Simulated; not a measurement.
Cu2Se (anti-fluorite), relaxed with LDA (plane waves, PAW): a = b = c = 5.651 Å, α = β = γ = 90.00°.

```
Item                                  Value
------------------------------------  -----
ΔH_f (eV/atom)                         0.05
B₀ by P(V) fit (GPa)                    111
K_Hill (GPa)                            111
G_Hill (GPa)                            5.4
highest Γ mode, no LO–TO term (cm⁻¹)    112
Θ_D (K)                                 116
```

Q: The same phase is relaxed and computed with PBEsol in the same code. What are the cell and these values now?

A: a = b = c = 5.7183 Å, α = β = γ = 90.00°.

- ΔH_f (eV/atom) = 0.03
- B₀ by P(V) fit (GPa) = 99.8
- K_Hill (GPa) = 99.8
- G_Hill (GPa) = 6.5
- highest Γ mode, no LO–TO term (cm⁻¹) = 107
- Θ_D (K) = 129

Standing as an ambient phase not checked: Cu2Se, anti-fluorite. All cells were relaxed under the symmetry of their starts (and spin orders); stability against distortions was not tested throughout. Rows with no word on spin ran without spin polarisation. Spin–orbit coupling is left out wherever it is not named.

Potentials: the later of the program's two PAW sets.

The program is a plane-wave DFT code.

Formation energies count from the lowest solids of the elements computed at the same level, not from gases.
